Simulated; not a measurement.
Problem. NbIr3 (Cu3Au type, Pm-3m) is relaxed with the unnamed program at the LDA level (PAW). What lattice parameters of the conventional cell result?

Solution. a = 3.861 Å.

The workflow started from a Materials Project entry (that database holds measured and hypothetical structures alike); the Crystallography Open Database files this formula in space group No. 221, but the cells were not matched. Whether it is the stable phase at ambient conditions was not checked. The cell was relaxed with LDA under the symmetry of its start; of distortions, only those at the zone centre were tested. The run is not spin-polarised. Scalar-relativistic: spin–orbit coupling is off unless named, which matters more the heavier the elements.

Potentials: the later of the program's two PAW sets.
